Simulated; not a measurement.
GaSiSnN in space group R3m (No. 160; Ga on 3a, N on 3a, Sn on 3a, Si on 3a), the unnamed program at the r²SCAN level (PAW), all energies at zero smearing, with the estimated change up to a 700 eV cutoff added, with one set of potentials and settings (totals compare only within such a set). Cell of 4 atoms (1 Ga, 1 N, 1 Sn, 1 Si): -10851.661 eV.

| element | reference phase | E (eV/atom) |
|---|---|---|
| Ga | Cmce, 4 atoms in the cell | -3790.2722 |
| N | Pa-3, 8 atoms in the cell | -384.8341 |
| Sn | Fd-3m, 2 atoms in the cell | -6038.7047 |
| Si | Fd-3m, 2 atoms in the cell | -639.0665 |

Formation energy per atom, worked out: (-10851.661 − 1×(-3790.2722) − 1×(-384.8341) − 1×(-6038.7047) − 1×(-639.0665))/4 = 0.304 eV/atom (29 kJ per mol of atoms), at 0 K, without zero-point energy or fitted corrections.

The start of the workflow was typed in or built on a structure type; neither database checked (COD, Materials Project) lists it. Whether it is the stable phase at ambient conditions was not checked. The cell was relaxed with r²SCAN under the symmetry of its start; whether a distortion lowers the energy is not shown. Its formation energy is positive at this level, so the cell may be metastable or incomplete. The references are the lowest solids computed at this level, not always the standard phases (solids in place of the gases). Spin–orbit coupling is left out wherever it is not named.

Potentials: the earlier of the program's two PAW sets. The files were generated under PBE; for other functionals the program regenerates the frozen cores, and for LDA and PBEsol the local potential too.
